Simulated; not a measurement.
Ti2N (anti-anatase, I4_1/amd) at seven volumes, DFT-PBE with PAW potentials, shape and atoms relaxed at each. One row is withheld.

| V (Å³/atom) | P (GPa) |
|---|---|
| 11.570 | 20.24 |
| 11.951 | ? |
| 12.333 | 5.74 |
| 12.714 | -0.01 |
| 13.096 | -4.92 |
| 13.477 | -9.11 |
| 13.858 | -12.69 |

**Question.** Fit the shown pressures and predict the withheld one.

**Answer.** P = (3/2)B₀(x^(7/2) − x^(5/2))[1 + (3/4)(B′ − 4)(x − 1)] with x = (V₀/V)^(2/3). Least squares on the six rows gives V₀ = 12.714 Å³/atom, B₀ = 176 GPa, B′ = 4.17. At V = 11.951, x = 1.0421 and P = 12.39 GPa. The run itself gave 12.45 GPa.

The workflow started from an entry of the Crystallography Open Database (COD), which files this formula under 2 space groups. Whether it is the stable phase at ambient conditions was not checked. The cell was relaxed with PBE under the symmetry of its start; its stability against distortions is not shown here. No spin polarisation was allowed.

Potentials: the later of the program's two PAW sets.
